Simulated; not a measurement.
SrSnO3 (cubic perovskite, Pm-3m) under volume change, DFT-PBEsol with PAW potentials, scaled uniformly.

```tsv
V (Å³/atom)	E − E(relaxed) (meV/atom)	P (GPa)
12.168	?	?
12.569	26.7	11.30
12.970	6.3	5.17
13.372	0.0	0.00
13.773	5.6	-4.34
14.174	21.1	-7.98
14.575	?	?
```

Task: Complete the blanks.

Result: 
- 12.168, E − E(relaxed) (meV/atom): 63.9
- 12.168, P (GPa): 18.58
- 14.575, E − E(relaxed) (meV/atom): 45.0
- 14.575, P (GPa): -11.02

Task: What does a third-order Birch–Murnaghan fit give for V₀, B₀ and B′?

Result: V₀ = 13.37 Å³/atom, B₀ = 157 GPa, B′ = 4.8.

A made-up cell: these elements were put on the sites of a structure type; the Crystallography Open Database files this formula in space group No. 221, but the cells were not matched. Its standing as an ambient phase is unchecked. Symmetry was held in the PBEsol relaxation. At this level the phase is dynamically unstable (imaginary phonons). Scalar-relativistic: spin–orbit coupling is off unless named, which matters more the heavier the elements.

Potentials: the later of the program's two PAW sets.
